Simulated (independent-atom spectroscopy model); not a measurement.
Simulated for a thin foil from relativistic binary-encounter-Bethe cross sections with tabulated yields, Coster-Kronig feeding and branching; no absorption or detector response. Only a fixed set of main lines is modelled (Kα, Kβ; from Sc Lℓ, Lη, Lα, Lβ1-4,6,15, Lγ1-3; from Gd Mα and Mβ, which are rough), and Siegbahn partners within 80 eV are merged at their weighted mean. Lines under 0.5 % are left out. Conditions: 60 keV beam, spectrum up to 10 keV.

Question: Every element of the compound shows at least one peak. Which elements are present, and in what ratio?

```
energy (keV)  relative intensity
       0.743                 7.4
       0.760                 1.9
       0.851               100.0
       0.868                27.5
       0.940                 5.3
       1.037                 2.6
       1.068                 1.0
       1.188                54.0
       1.219                22.8
       1.291                 2.9
       7.472                80.4
       8.265                10.9
       9.876                31.9
```

In this model the signal per atom, relative to the largest, is 0.925 for the peak at 0.851, 1.00 for the peak at 1.188.

Answer: Ni₂Ge. Assignments: 0.743 Ni Lℓ, 0.760 Ni Lη, 0.851 Ni Lα1,2, 0.868 Ni Lβ1, 0.940 Ni Lβ3,4, 1.037 Ge Lℓ, 1.068 Ge Lη, 1.188 Ge Lα1,2, 1.219 Ge Lβ1, 1.291 Ge Lβ3,4, 7.472 Ni Kα1,2, 8.265 Ni Kβ1,3, 9.876 Ge Kα1,2. Intensity over signal per atom gives Ni 100.0/0.925 ≈ 110, Ge 54.0/1.00 ≈ 54, in the ratio 2 : 1.
